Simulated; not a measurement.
LiC₆:
```xyz
7
Lattice="4.3092 0.0000 0.0000 -2.1546 3.7319 0.0000 0.0000 0.0000 3.6564" Properties=species:S:1:pos:R:3 pbc="T T T"
Li     0.0000     0.0000     0.0000
C     -0.7188     1.2450     1.8282
C     -1.4358     2.4869     1.8282
C      2.8716     0.0000     1.8282
C      1.4376     0.0000     1.8282
C      1.4358     2.4869     1.8282
C      0.7188     1.2450     1.8282
```

This is the PBEsol-relaxed structure.

### Question
All from the unnamed program at the PBEsol level (PAW), unless another level is named. Give the bulk modulus (Birch–Murnaghan fit).

### Answer
63.5 GPa.

### Question
Give the highest zone-centre frequency.

### Answer
1423 cm^-1.

Space group P6/mmm. The first step of the workflow began from a Materials Project structure, measured or hypothetical; the Crystallography Open Database copy checked does not list it. Its standing as an ambient phase is unchecked. The cell was relaxed with PBEsol under the symmetry of its start; its stability against distortions is not shown here. As this level gives no gap, phonon frequencies hold no LO–TO term and depend on the k-mesh and smearing (Fermi–Dirac, 0.1 eV here).

Potentials: the earlier of the program's two PAW sets. The files were generated under PBE; for other functionals the program regenerates the frozen cores, and for LDA and PBEsol the local potential too.
